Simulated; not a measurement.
**InGa2P3 and its competing phases**

Level of theory: DFT PBE, scalar-relativistic, plane waves, PAW. Settings: cutoff 420 eV, Γ-centred meshes spaced at most about 0.3 Å⁻¹ (2π included), Gaussian smearing. No spin polarisation.

Formation energies are uncorrected and refer to the elements' standard structures at the same level. The references include black phosphorus.

These are static total energies at zero pressure. The reference form of P is held partly by dispersion forces, which this level lacks.

The competitors are the elements and 7 reference phases of this chemical system (from databases or known types: GaP, In3Ga, InGa, InGa3, InGaP2, InP, InP3), relaxed at the same level; other known phases may be missing.

The candidate was reached from: In and Ga ordered on zinc blende sites.

```xyz
6
Lattice="3.9975 0.0000 0.0000 -1.9988 3.4620 0.0000 0.0000 0.0000 9.8397" Properties=species:S:1:pos:R:3 pbc="T T T"
In    0.0000    2.3080    6.5439
Ga    0.0000    0.0000    0.0639
Ga    1.9988    1.1540    3.2094
P     0.0000    0.0000    7.5289
P     0.0000    2.3080    3.9714
P     1.9988    1.1540    0.8216
```

The lowest competing mixture at this composition:

| phase | space group | source | share of atoms | ΔE_f (eV/atom) |
| --- | --- | --- | --- | --- |
| GaP | F-43m (No. 216) | Materials Project | 0.6667 | -0.432 |
| InP | F-43m (No. 216) | Materials Project | 0.3333 | -0.245 |

Question: What are the hull's energy here, the candidate's formation energy and its margin?

Answer: The hull lies at -0.370 eV/atom, the weighted sum of the last column. The candidate has -0.338 eV/atom, which is 32 meV/atom above it. The candidate matches no cell in the subsets of the Crystallography Open Database and the Materials Project at hand. Such a margin is small enough for a metastable phase. Checks: no imaginary mode on a 2×2×1 q mesh.
